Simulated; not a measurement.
# How much energy warms a nanoscale cell?

The energy that a pulse needs to warm a small volume, and the thermal time constant, scale with heat capacity per volume. The yardstick is AlN. A cube of 10 nm edge is warmed by 50 K from 300 K, with the heat capacity held at its 300 K value. All rows have a gap.

Methods, by column: C_V, highest phonon, zero-point energy, vibrational entropy: PBE, harmonic phonons over the whole zone; volume per atom: PBE, relaxed cell.

Started from generated or typed cells, with no claim that the phase is known: 6H-CdSe; 4H-CdS. Runs started from generated or typed cells of the structure named: AlN. Spin–orbit coupling is left out unless named.

The figures follow from the printed values by these rules: share of the Dulong–Petit value = C_V/24.94; C per volume = C_V/(0.6022 V); energy = C per volume × edge³ × ΔT, with 1 nm³ = 10⁻²¹ cm³.

6H-CdSe has C_V 24.2 J/(K·mol of atoms), volume per atom 29.74 Å³/atom, highest phonon 190 cm⁻¹, zero-point energy 21 meV/atom, vibrational entropy 44.4 J/(K·mol of atoms). That gives share of 3R: 100 × 24.2/24.94 = 97 %; heat capacity per volume: 24.2/(0.6022 × 29.74) = 1.351 J/(K·cm³); energy: 1.351 × 10³ × 50 × 10⁻⁶ = 0.068 fJ.

4H-CdS has C_V 23.3 J/(K·mol of atoms), volume per atom 26.03 Å³/atom, highest phonon 282 cm⁻¹, zero-point energy 31 meV/atom, vibrational entropy 37.4 J/(K·mol of atoms). That gives share of 3R: 100 × 23.3/24.94 = 93 %; heat capacity per volume: 23.3/(0.6022 × 26.03) = 1.486 J/(K·cm³); energy: 1.486 × 10³ × 50 × 10⁻⁶ = 0.074 fJ.

AlN (wurtzite), the reference, has C_V 15.5 J/(K·mol of atoms), volume per atom 10.65 Å³/atom, highest phonon 882 cm⁻¹, zero-point energy 95 meV/atom, vibrational entropy 10.7 J/(K·mol of atoms). That gives share of 3R: 100 × 15.5/24.94 = 62 %; heat capacity per volume: 15.5/(0.6022 × 10.65) = 2.417 J/(K·cm³); energy: 2.417 × 10³ × 50 × 10⁻⁶ = 0.12 fJ.

4H-SiC has C_V 13.8 J/(K·mol of atoms), volume per atom 10.50 Å³/atom, highest phonon 943 cm⁻¹, zero-point energy 108 meV/atom, vibrational entropy 8.7 J/(K·mol of atoms). By the same steps, share of 3R 55 %, heat capacity per volume 2.182 J/(K·cm³), energy 0.11 fJ.

Ranking by heat capacity per volume, lowest first: 6H-CdSe (1.351 ± 0.073), 4H-CdS (1.486 ± 0.080), 4H-SiC (2.182 ± 0.12), AlN (2.417 ± 0.13). The ± follows from allowances picked for this note (C_V 2 %, volume per atom 4 %, 3 % for the model), carried to first order and added in quadrature; ≈ joins neighbours closer than their two ± added in quadrature. 3 of the 3 others clearly beat the reference on this figure.

Decision: 6H-CdSe comes first by heat capacity per volume. This holds for the figure and assumptions above, and the caveats below decide whether it survives in a device.

Constant-volume harmonic values; C_P is higher, by little in stiff crystals and by several percent in soft ones. Where several phases of a formula are at hand, those over 0.1 eV/atom above the lowest were not drawn (by r²SCAN where it compared them, else by the largest value; a layered or molecular lowest phase counts only with a dispersion term); other phases could lie lower still. Rows were sampled with a lean to familiar crystals, related or not, whatever their agreement with measurement; tables with many equal figures were not kept. Limits of the draw: crystals with a gap; no unfamiliar magnets, and cubic perovskites only if shown or known to be stable. As a rule kept out of such tables: 4f compounds, open-shell compounds run without a Hubbard term, cells found unstable in the tests at hand, cells close to a higher symmetry, and runs set to a pressure or over 12 % in volume from the crystal's fullest run.
